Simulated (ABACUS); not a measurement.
Set-up for a self-consistent single point of MgO (Fm-3m, 8 atoms in the cell; from Materials Project mp-1265, changed as shown).

```
MgO
1.0
    4.11012     0.00000     0.00000
    0.00000     4.11012     0.00000
    0.00000     0.00000     4.11012
Mg O
4 4
Direct
  0.00000   0.00000   0.00000
  0.00000   0.50000   0.50000
  0.50000   0.00000   0.50000
  0.50000   0.50000   0.00000
  0.50000   0.00000   0.00000
  0.50000   0.50000   0.50000
  0.00000   0.00000   0.50000
  0.00000   0.50000   0.00000
```

Computed with PBE, PseudoDojo 0.5 standard norm-conserving PBE (tails mended) pseudopotentials (plane waves; ABACUS).

ABACUS settings:

```
setting                                                               value
---------------  ----------------------------------------------------------
KPT                                                       Gamma 6 6 6 0 0 0
basis_type                                                               pw
ecutwfc                                                               84 Ry
smearing_method                                                       fixed
potentials       PseudoDojo 0.5 standard norm-conserving PBE (tails mended)
symmetry                                                                  1
ks_solver                                                      dav_subspace
scf_nmax                                                                100
scf_thr                                                          1.0e-09 Ry
mixing_type                                                           pulay
mixing_beta                                                             0.7
```

Results:

Number of valence electrons: 64
Number of bands: 42
Number of k-points after the program's reduction: 20
Number of plane waves (most at a k-point): 6140
Number of SCF iterations: 9
FFT grid: 45 × 45 × 45
Free energy E − TS: -8277.4572 eV
Top of the valence band (on the code's own zero): 8.99 eV
Gap on the k-point mesh: 5.52 eV
Pressure: 18.75 GPa

Stress (GPa, positive for compression):
```
18.75   0.00   0.00
 0.00  18.75   0.00
 0.00   0.00  18.75
```

Gaps are taken between levels on the mesh.

For comparison: a first run was changed to give this one (lattice scaled by 0.98), and from it to this one the free energy rises by 42.6 meV/atom, the pressure goes from 6.72 to 18.75 GPa and the gap on the mesh goes from 4.895 to 5.522 eV.

The structure comes from a collection of computed structures, made at another level of theory; the collection holds predicted forms beside known ones.

Cost on one core: around 40 core-seconds (rough).

“Tails mended”: in these copies of the files the far tail of each local potential was reset to the Coulomb form.
